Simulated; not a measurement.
According to DFT-r²SCAN with PAW potentials, Mg₂Ga₅ in the tetragonal phase (I4/mmm; Mg on 8h, Ga on 16n, Ga on 4e) relaxes to a = 8.581 Å, c = 7.050 Å. Against the elements it lies at -0.14 eV/atom, with no fitted shifts.

Electronic character: metallic (no gap).

The first step of the workflow began from a Materials Project structure, measured or hypothetical; the Crystallography Open Database copy checked does not list it. Its standing as an ambient phase is unchecked. Symmetry was held in the r²SCAN relaxation; whether a distortion lowers the energy is not shown. Axis ratios of metals converge slowly with the k-mesh, so a and c are less sure than the volume. The references are the lowest solids computed at this level, not always the standard phases. Spin–orbit coupling is left out wherever it is not named.

Potentials: the later of the program's two PAW sets.
